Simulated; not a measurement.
**LaSi4Ni4Bi3: what a change of crystal.symmetry, scf.occupations.method, scf.occupations.width does**

Computed with a plane-wave PAW code (scalar-relativistic, PAW set soft_2): PBE, no spin polarisation, 420 eV cutoff, k-mesh 4×4×4. These are the settings of the reference run.

Cell:

```
CELL_PARAMETERS angstrom
4.22176 -4.23238 0.10514
4.25530 4.26593 0.05392
-1.98945 2.07709 6.45935
ATOMIC_POSITIONS crystal
Bi 0.02456 0.52120 0.99897
La 0.51131 0.01076 0.01486
Bi 0.50142 0.25651 0.51643
Bi 0.00605 0.74135 0.49748
Ni 0.93726 0.29027 0.31627
Ni 0.38891 0.72555 0.32705
Ni 0.38346 0.49811 0.81934
Ni 0.90882 0.97527 0.81558
Si 0.58534 0.50740 0.16605
Si 0.08877 0.00633 0.17303
Si 0.07674 0.23794 0.66318
Si 0.57518 0.74104 0.67471
```

The reference run of this cell is solved again as a single point with these keys changed:

| key | reference run | changed run |
| --- | --- | --- |
| crystal.symmetry | not typed | {detect: false} |
| scf.occupations.method | gaussian | cold |
| scf.occupations.width | 0.05 | 0.2 |

Q: How does the changed run end?

A: 

| quantity | reference run | changed run |
| --- | --- | --- |
| energy, changed less reference (meV an atom) | 0 | 0.1 |
| pressure (GPa) | 0.0 | 0.0 |
| largest force (eV/Å) | 0.01 | 0.02 |
| gap on the mesh (eV) | 0.00 | 0.00 |

The results hardly move, so these settings together matter little here. It took 8 iterations from the trained starting density.

Caveats: the reference run: a metal with Cr, Mn, Fe, Co or Ni was run without spin, and may be magnetic; a single point, atoms not relaxed again.

Of two timed runs behind this (inputs of 12 atoms), the shorter needed 8.6 s of wall time and the longer 3 min, on 8 threads of Arm Neoverse V2. Of these: PBE cell relaxation, 3 min. Launch command: `dft run input.yaml --threads 8 --pin off --max-ram 14336MiB --backend cpu --events-out ev --progress --plain --runs-dir out`. The hosts were shared with other jobs. The program was a development build.
